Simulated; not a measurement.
**Cs3As: 75As NMR of the central transition**

Cell: a computed structure from the Materials Project (it need not be an observed phase), whose atoms a relaxation with r2SCAN at fixed cell left in place.

```cif
data_Cs3As
_symmetry_space_group_name_H-M 'P6_3cm'
_symmetry_Int_Tables_number 185
_cell_length_a 10.8583
_cell_length_b 10.8583
_cell_length_c 11.2922
_cell_angle_alpha 90.000
_cell_angle_beta 90.000
_cell_angle_gamma 120.000
loop_
_atom_site_label
_atom_site_type_symbol
_atom_site_symmetry_multiplicity
_atom_site_Wyckoff_symbol
_atom_site_fract_x
_atom_site_fract_y
_atom_site_fract_z
Cs1 Cs 6 c 0.6295 0.0000 0.5098
Cs7 Cs 6 c 0.7101 0.0000 0.1794
Cs13 Cs 2 a 0.0000 0.0000 0.4283
Cs15 Cs 4 b 0.6667 0.3333 0.2908
As As 6 c 0.0000 0.3268 0.3455
```

One atom of each set is listed.

Method: Kohn–Sham DFT, r2SCAN, plane waves and PAW, scalar-relativistic, 500 eV cutoff, Γ-centred 4×4×3 k-points, Fermi–Dirac smearing 0.05 eV.

75As has I = 3/2 and Q = 311.0 mb (Pyykkö 2018); at 23.5 T its Larmor frequency is ν₀ = 171.9 MHz. Only the quadrupole interaction is simulated: positions count from each site's isotropic chemical shift, and shift anisotropy, dipolar and J coupling are left out.

Simulated pattern of one As site (static powder, Gaussian broadening 7 kHz):

offset (kHz), height and a bar:
```
   -129.3          0 
   -120.7         11 ###
   -112.0         28 #########
   -103.4         30 #########
    -94.7         32 ##########
    -86.1         34 ##########
    -77.4         36 ###########
    -68.8         38 ###########
    -60.1         41 ############
    -51.4         44 #############
    -42.8         48 ##############
    -34.1         53 ################
    -25.5         61 ##################
    -16.8         74 ######################
     -8.2         98 ##############################
      0.5        100 ##############################
      9.1         98 ##############################
     17.8         53 ################
     26.4         34 ##########
     35.1         30 #########
     43.8         28 ########
     52.4         25 ########
     61.1          9 ###
     69.7          0
```

Q: Which |C_Q| and η does the pattern imply?

A: The pattern spans 179 kHz before broadening and its centre of gravity is at -24.0 kHz, which fixes P_Q; the places of the horns and steps fix η. That gives P_Q = 12.8 MHz, |C_Q| = 11.4 MHz and η = 0.88. The sign of C_Q can't be read from the pattern.

Without spin–orbit coupling (the program notes it for Cs) the gradients can shift by some per cent, and by up to a factor of two, as the program warns. With a gap of 0.3 eV under a smearing of 0.05 eV the band edges are partly filled, so small gradients can hang on the smearing and the k-mesh.

The run behind this (24 atoms in its input) needed 4 min on 4 threads of Arm Neoverse V2, with a peak memory of 7 GiB. Command: `dft run input.yaml --threads 4 --pin off --max-ram 8192MiB --backend cpu --events-out ev --progress --plain --runs-dir out`. The host was shared, so the time is rough. The program was a development build.
